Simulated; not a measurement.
Input file for the program:

Input:
```yaml
crystal:
  lattice:
    - [3.3055766995, 0.0, 0.0]
    - [0.0, 6.0093760367, 0.0]
    - [0.0, 0.0, 34.0]
  periodic: [true, true, false]
  atoms:
    - { symbol: W, position: [0.25, 0.8104975319, 0.5025082844] }
    - { symbol: W, position: [0.75, 0.1895024681, 0.4974917156] }
    - { symbol: Se, position: [0.75, 0.9162317917, 0.5556389278] }
    - { symbol: Se, position: [0.25, 0.4232121563, 0.5412494026] }
    - { symbol: Se, position: [0.25, 0.0837682083, 0.4443610722] }
    - { symbol: Se, position: [0.75, 0.5767878437, 0.4587505974] }
kpoints:
  mp_grid: { grid: [18, 10, 1] }
basis: { xc_grid: 2 }
hamiltonian:
  xc: pbe
  pseudopotentials: { kind: paw }
scf:
  occupations: { method: gaussian, width: 0.05 }
relax:
  f_tol: 0.005
  max_steps: 150
output:
  eigenvalues: true
  stress: true
  write_potential: true
  volumetric_format: []
```

Output (shortened):

```
WARN output.stress: scf.convergence.dr2_threshold = 2.5e-8 eV (the default of a walk held to its f_tol) is looser than the 6e-10 eV advised for a printed …
Pseudopotential: W, paw, valence charge 14
Pseudopotential: Se, paw, valence charge 16
Functional definition: PBE
Crystal: 6 atoms, lattice volume = 675.391 Å³
Basis set: ecut = 420 eV, 13255 PW (Γ), exchange–correlation on 48×90×480 points (8 copies of the dense FFT grid, shifted against one another)
Bands: 56, of which v1, the nominal top of the filled ones, is band 46 counted from 1 (45 counted from 0)
Symmetry: 4 space group operations
Space group: P21/m (ITA 11), of the structure as read, at distance tolerance 8.8e-5 Å
k-points: 60 of 180
SCF iter   1: F=—  HF=-42648.754198 eV  |F-HF|=—  |Δ(HF+E_count)|=         —  Δρ=2.33e-3  dr2=2.73e-2  ethr=1.77e-3  ⟨swp⟩=12.4  Hψ=17720  notcnv=0  defer=46
preconditioner: auto → LDOS
SCF iter   2: F=—  HF=-42648.772018 eV  |F-HF|=—  |Δ(HF+E_count)|=   1.78e-2  Δρ=1.52e-3  dr2=9.06e-2  ethr=2.97e-5  ⟨swp⟩=3.8  Hψ=9128  notcnv=0  defer=157
SCF iter   3: F=—  HF=-42648.765611 eV  |F-HF|=—  |Δ(HF+E_count)|=   6.41e-3  Δρ=1.43e-3  dr2=5.79e-2  ethr=2.97e-5  ⟨swp⟩=4.1  Hψ=8388  notcnv=0  defer=157
SCF iter   4: F=—  HF=-42648.758663 eV  |F-HF|=—  |Δ(HF+E_count)|=   6.95e-3  Δρ=4.42e-4  dr2=7.07e-3  ethr=2.97e-5  ⟨swp⟩=2.6  Hψ=4374  notcnv=0  defer=157
SCF iter   5: F=—  HF=-42648.757348 eV  |F-HF|=—  |Δ(HF+E_count)|=   1.31e-3  Δρ=1.56e-4  dr2=7.30e-4  ethr=7.68e-6  ⟨swp⟩=2.6  Hψ=4571  notcnv=0  defer=157
SCF iter   6: F=—  HF=-42648.757228 eV  |F-HF|=—  |Δ(HF+E_count)|=   1.20e-4  Δρ=1.80e-5  dr2=1.18e-5  ethr=7.94e-7  ⟨swp⟩=2.9  Hψ=4997  notcnv=0  defer=157
SCF iter   7: F=—  HF=-42648.757143 eV  |F-HF|=—  |Δ(HF+E_count)|=   8.50e-5  Δρ=6.44e-6  dr2=9.78e-7  ethr=1.28e-8  ⟨swp⟩=4.0  Hψ=6484  notcnv=0  defer=157
iter 8 did not close the SCF: its close was put off until two iterations running show no level that it waits for move by more than its bar …
SCF iter   8: F=-42648.757143 eV  HF=-42648.757143 eV  |F-HF|=2.63e-8  |Δ(HF+E_count)|=   1.40e-7  Δρ=2.08e-6  dr2=7.05e-8  ethr=6.79e-10  ⟨swp⟩=31.8  Hψ=41157  notcnv=0
iter 9 did not close the SCF: its close was put off until two iterations running show no level that it waits for move by more than its bar …
SCF iter   9: F=-42648.757143 eV  HF=-42648.757143 eV  |F-HF|=3.49e-9  |Δ(HF+E_count)|=   1.08e-8  Δρ=6.31e-7  dr2=6.14e-9  ethr=7.66e-11  ⟨swp⟩=12.7  Hψ=25598  notcnv=0
SCF iter  10: F=-42648.757143 eV  HF=-42648.757143 eV  |F-HF|=6.55e-10  |Δ(HF+E_count)|=   6.14e-9  Δρ=1.72e-7  dr2=5.40e-10  ethr=6.67e-12  ⟨swp⟩=12.0  Hψ=24986  notcnv=0
SCF 1 converged in 10 iterations: F = -42648.757143 eV  dr2 = 5.40e-10
relax step   1: F+E_penalty+E_count = -42648.75714270 eV  Δ(F+E_penalty+E_count) = +0.000e0 eV  max|allowed force component| = 9.208e-2 eV/Å  Δτ_max = 0.0000 Å  (10 SCF iters, dr2 threshold 6.25e-7 eV, accepted)
Crystal: 6 atoms, lattice volume = 675.391 Å³
iter 1 solved again at ethr=1.15e-5 eV; its pass at ethr=3.10e-3 eV (dr2=1.05e-2 eV) is discarded
SCF iter   1: F=—  HF=-42648.748657 eV  |F-HF|=—  |Δ(HF+E_count)|=         —  Δρ=1.08e-3  dr2=1.08e-2  ethr=1.15e-5  ⟨swp⟩=3.0  Hψ=10625  notcnv=0  defer=171
preconditioner: auto → LDOS
SCF iter   2: F=—  HF=-42648.754462 eV  |F-HF|=—  |Δ(HF+E_count)|=   5.80e-3  Δρ=1.45e-3  dr2=5.35e-2  ethr=1.15e-5  ⟨swp⟩=3.0  Hψ=6250  notcnv=0  defer=171  recentre
SCF iter   3: F=—  HF=-42648.747398 eV  |F-HF|=—  |Δ(HF+E_count)|=   7.06e-3  Δρ=5.39e-4  dr2=4.34e-3  ethr=1.15e-5  ⟨swp⟩=2.5  Hψ=5430  notcnv=0  defer=171
SCF iter   4: F=—  HF=-42648.746861 eV  |F-HF|=—  |Δ(HF+E_count)|=   5.36e-4  Δρ=8.45e-5  dr2=4.27e-5  ethr=4.72e-6  ⟨swp⟩=2.6  Hψ=4408  notcnv=0  defer=171
SCF iter   5: F=—  HF=-42648.746799 eV  |F-HF|=—  |Δ(HF+E_count)|=   6.18e-5  Δρ=3.52e-5  dr2=7.89e-6  ethr=4.64e-8  ⟨swp⟩=3.5  Hψ=6943  notcnv=0  defer=171
SCF iter   6: F=—  HF=-42648.746799 eV  |F-HF|=—  |Δ(HF+E_count)|=   2.86e-8  Δρ=1.03e-5  dr2=8.79e-7  ethr=8.58e-9  ⟨swp⟩=3.0  Hψ=5590  notcnv=0  defer=171
SCF iter   7: F=-42648.746800 eV  HF=-42648.746800 eV  |F-HF|=9.07e-8  |Δ(HF+E_count)|=   2.45e-7  Δρ=3.66e-6  dr2=1.56e-7  ethr=5.76e-10  ⟨swp⟩=30.4  Hψ=40440  notcnv=0
SCF 2 converged in 7 iterations: F = -42648.746800 eV  dr2 = 1.56e-7
relax step   2: F+E_penalty+E_count = -42648.74679954 eV  Δ(F+E_penalty+E_count) = +1.034e-2 eV  max|allowed force component| = 2.690e-1 eV/Å  Δτ_max = 0.0421 Å  (7 SCF iters, dr2 threshold 5.30e-7 eV, rejected (line search))
Crystal: 6 atoms, lattice volume = 675.391 Å³
SCF iter   1: F=—  HF=-42648.760025 eV  |F-HF|=—  |Δ(HF+E_count)|=         —  Δρ=8.21e-4  dr2=6.14e-3  ethr=6.65e-5  ⟨swp⟩=3.5  Hψ=6192  notcnv=0  defer=170
preconditioner: auto → LDOS
SCF iter   2: F=—  HF=-42648.762478 eV  |F-HF|=—  |Δ(HF+E_count)|=   2.45e-3  Δρ=1.00e-3  dr2=2.55e-2  ethr=6.68e-6  ⟨swp⟩=4.1  Hψ=7866  notcnv=0  defer=160  recentre
SCF iter   3: F=—  HF=-42648.759279 eV  |F-HF|=—  |Δ(HF+E_count)|=   3.20e-3  Δρ=4.14e-4  dr2=2.79e-3  ethr=6.68e-6  ⟨swp⟩=3.1  Hψ=5873  notcnv=0  defer=160
SCF iter   4: F=—  HF=-42648.758919 eV  |F-HF|=—  |Δ(HF+E_count)|=   3.59e-4  Δρ=6.57e-5  dr2=2.94e-5  ethr=3.03e-6  ⟨swp⟩=2.9  Hψ=4923  notcnv=0  defer=160
SCF iter   5: F=—  HF=-42648.758829 eV  |F-HF|=—  |Δ(HF+E_count)|=   9.03e-5  Δρ=2.03e-5  dr2=6.57e-6  ethr=3.19e-8  ⟨swp⟩=3.9  Hψ=6524  notcnv=0  defer=160
SCF iter   6: F=—  HF=-42648.758829 eV  |F-HF|=—  |Δ(HF+E_count)|=   9.93e-8  Δρ=5.83e-6  dr2=4.03e-7  ethr=7.14e-9  ⟨swp⟩=3.1  Hψ=5228  notcnv=0  defer=160
iter 7 did not close the SCF: its close was put off until two iterations running show no level that it waits for move by more than its bar …
SCF iter   7: F=-42648.758829 eV  HF=-42648.758829 eV  |F-HF|=5.46e-8  |Δ(HF+E_count)|=   1.15e-7  Δρ=1.57e-6  dr2=1.94e-8  ethr=1.09e-10  ⟨swp⟩=29.4  Hψ=36119  notcnv=0
iter 8 did not close the SCF: its close was put off until two iterations running show no level that it waits for move by more than its bar …
SCF iter   8: F=-42648.758829 eV  HF=-42648.758829 eV  |F-HF|=1.81e-8  |Δ(HF+E_count)|=   4.65e-8  Δρ=5.47e-7  dr2=8.31e-10  ethr=2.11e-11  ⟨swp⟩=12.8  Hψ=24870  notcnv=0
SCF iter   9: F=-42648.758829 eV  HF=-42648.758829 eV  |F-HF|=2.11e-9  |Δ(HF+E_count)|=   1.65e-8  Δρ=1.03e-7  dr2=1.16e-10  ethr=1.00e-12  ⟨swp⟩=11.3  Hψ=23148  notcnv=0
SCF 3 converged in 9 iterations: F = -42648.758829 eV  dr2 = 1.16e-10
relax step   3: F+E_penalty+E_count = -42648.75882909 eV  Δ(F+E_penalty+E_count) = -1.686e-3 eV  max|allowed force component| = 1.327e-2 eV/Å  Δτ_max = 0.0104 Å  (9 SCF iters, accepted)
Crystal: 6 atoms, lattice volume = 675.391 Å³
SCF iter   1: F=—  HF=-42648.758921 eV  |F-HF|=—  |Δ(HF+E_count)|=         —  Δρ=1.88e-5  dr2=2.05e-6  ethr=3.41e-8  ⟨swp⟩=2.1  Hψ=5463  notcnv=0
preconditioner: auto → LDOS
SCF iter   2: F=—  HF=-42648.758844 eV  |F-HF|=—  |Δ(HF+E_count)|=   7.62e-5  Δρ=1.40e-5  dr2=4.43e-6  ethr=2.23e-9  ⟨swp⟩=4.0  Hψ=6916  notcnv=0
SCF iter   3: F=—  HF=-42648.758844 eV  |F-HF|=—  |Δ(HF+E_count)|=   7.34e-8  Δρ=1.06e-5  dr2=3.42e-6  ethr=2.23e-9  ⟨swp⟩=3.4  Hψ=5870  notcnv=0
SCF iter   4: F=—  HF=-42648.758844 eV  |F-HF|=—  |Δ(HF+E_count)|=   3.81e-7  Δρ=4.30e-6  dr2=4.97e-7  ethr=2.23e-9  ⟨swp⟩=2.6  Hψ=4072  notcnv=0
SCF iter   5: F=—  HF=-42648.758844 eV  |F-HF|=—  |Δ(HF+E_count)|=   6.07e-8  Δρ=1.16e-6  dr2=3.99e-8  ethr=5.40e-10  ⟨swp⟩=2.8  Hψ=4374  notcnv=0
SCF iter   6: F=-42648.758844 eV  HF=-42648.758844 eV  |F-HF|=2.69e-10  |Δ(HF+E_count)|=   2.66e-9  Δρ=1.83e-7  dr2=8.61e-10  ethr=2.72e-11  ⟨swp⟩=19.6  Hψ=29804  notcnv=0
SCF 4 converged in 6 iterations: F = -42648.758844 eV  dr2 = 8.61e-10
relax step   4: F+E_penalty+E_count = -42648.75884398 eV  Δ(F+E_penalty+E_count) = -1.489e-5 eV  max|allowed force component| = 4.478e-3 eV/Å  Δτ_max = 0.0007 Å  (6 SCF iters, accepted)
the relaxation is at rest under the 4 symmetry operations that the run kept from its start: a minimum is not shown …
SCF converged after 6 iterations
Free energy (F): -42648.758844 eV
Harris-Foulkes:  -42648.758844 eV  (|F-HF|=2.69e-10)
Internal energy: -42648.757795 eV  (E = F + TS)
E sigma→0 (E₀):  -42648.758320 eV
Entropy (-TS):   -0.001049 eV (-0.175 meV/atom)
Fermi energy:    -4.959088 eV
--- Per-component energies (eV) ---
  E_band       = -3316.764170
  E_kinetic    = 1372.964022
  E_local      = -273601.443376  (includes V_loc(G=0)·N_el)
  E_nonlocal   = -2379.359233
  E_hartree    = 135768.606362
  E_xc         = -949.922897
  E_vxc        = -869.274364  (∫ρ·V_xc dr)
  E_paw        = -24771.546487  (= ΣΔE_a)
  E_vpaw       = 623.145668  (= ΣTr[D̂ρ^β])
  E_aug_tail   = -0.002485  (compensation charges beyond the density's cutoff)
  E_ewald      = 121911.946300
  E_smearing   = -0.001049  (= −TS)
  E_closure    = 0.000000  (closes the sum)
  Σ components = -42648.758844   (vs F -42648.758844, Δ=0.00e0)
  [band-id]    e_kinetic+e_local+e_nonlocal+2·e_hartree+e_vxc+e_vpaw+e_augmentation_tail = -3316.757045   (vs E_band -3316.764170, Δ=7.12e-3)
--- Forces (eV/Å), atoms counted from 1 ---
  atom   1  W      0.00000000    -0.00090505     0.00217525
  atom   2  W      0.00000000     0.00090505    -0.00217525
  atom   3  Se     0.00000000     0.00283450    -0.00447823
  atom   4  Se     0.00000000    -0.00043585     0.00088759
  atom   5  Se     0.00000000    -0.00283450     0.00447823
  atom   6  Se     0.00000000     0.00043585    -0.00088759
  max |Σ_I F_I| component: 2.17e-19 eV/Å
--- 2D stress c σ (N/m, compression-positive) ---
       -0.248148       0.000000       0.000000
        0.000000      -1.277436       0.000000
        0.000000       0.000000       0.000000
  P = ½ c Tr σ = -0.7628 N/m
--- Band table (eV; the first three rows and the last of 60) ---
  k-point 0: bands = ["-79.1897", "-79.1470", "-52.8491", "-52.8488", "-52.8455", "-52.8455", "-52.8314", "-52.8310", "-52.8145", "-52.8136", "-52.8084", "-52.8083", "-52.5542", "-52.5539", "-52.5528", "-52.5526", "-52.5011", "-52.4994", "-52.4693", …
  k-point 1: bands = ["-79.1897", "-79.1470", "-52.8491", "-52.8488", "-52.8455", "-52.8455", "-52.8314", "-52.8310", "-52.8145", "-52.8136", "-52.8084", "-52.8083", "-52.5542", "-52.5539", "-52.5528", "-52.5526", "-52.5011", "-52.4994", "-52.4693", …
  k-point 2: bands = ["-79.1896", "-79.1470", "-52.8491", "-52.8488", "-52.8455", "-52.8455", "-52.8314", "-52.8310", "-52.8145", "-52.8136", "-52.8084", "-52.8083", "-52.5542", "-52.5539", "-52.5528", "-52.5526", "-52.5011", "-52.4994", "-52.4693", …
  k-point 59: bands = ["-79.1635", "-79.1635", "-52.8465", "-52.8465", "-52.8451", "-52.8451", "-52.8322", "-52.8322", "-52.8141", "-52.8141", "-52.8081", "-52.8081", "-52.5538", "-52.5538", "-52.5505", "-52.5505", "-52.5012", "-52.5012", "-52.4689", …
  ° read free of the cell's end (the report's vacuum.weakly_bound_levels)
--- Relaxed structure (4 steps of the walk, 3 accepted, 0 SCFs on fresh bases) ---
  F+E_penalty+E_count = -42648.75884398 eV   max|allowed force component| = 4.478e-3 eV/Å
  cell:  # Å, volume = 675.3914 Å³
    - [3.3055766995, 0.0, 0.0]
    - [0.0, 6.0093760367, 0.0]
    - [0.0, 0.0, 34.0]
  atoms:
    - { symbol: W, position: [0.25, 0.8110166952852146, 0.5024539003554431] }
    - { symbol: W, position: [0.75, 0.18898330471478542, 0.49754609964455676] }
    - { symbol: Se, position: [0.75, 0.9163567604450603, 0.5555140307381824] }
    - { symbol: Se, position: [0.25, 0.42373531024178934, 0.5409656892027961] }
    - { symbol: Se, position: [0.25, 0.08364323955493969, 0.4444859692618176] }
    - { symbol: Se, position: [0.75, 0.5762646897582107, 0.45903431079720397] }
```

Cost: about 10 core-minutes (a rough figure) on shared cores.

The layer is WSe₂ in the distorted 1T′ form, not the more stable trigonal-prismatic 1H form. This run is a variant of the relaxed cell: strain +0 % along x, +1 % along y, atoms relaxed.

The layer was typed in or built on a layer type; whether it exists free-standing was not checked. The strained cell keeps its size and symmetry.

Potentials: the later of the program's two PAW sets.

The program is a plane-wave DFT code.
